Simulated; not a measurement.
Values for one crystal, relaxed and computed with plane-wave PAW PBE; other levels are named.

Volume per atom: 9.72 Å³
Band gap: 0.41 eV (indirect)
Conduction-band minimum: at X (3 equivalent valleys)
Electron effective mass: 0.17, 0.17, 0.45 mₑ (principal values)
Smallest direct gap on the standard path: 2.38 eV
Valence-band maximum: on the K–Γ line, 53 % of the way from K
Formation energy from the elements (no fitted shifts): 0.041 eV/atom

**Question.** Pick the material that matches.
A) MgSe, rock salt
B) LiCl, rock salt
C) GaN, rock salt
D) BN, wurtzite

**Answer.** C, GaN, rock salt

Space group Fm-3m (rock salt). This is a known high-pressure phase of the composition, computed here at zero pressure and temperature. The cell was relaxed with PBE under the symmetry of its start; whether a distortion lowers the energy is not shown. The references are the lowest solids computed at this level, not always the standard phases (solids in place of the gases). Spin–orbit coupling is left out wherever it is not named.

Potentials: the later of the program's two PAW sets.
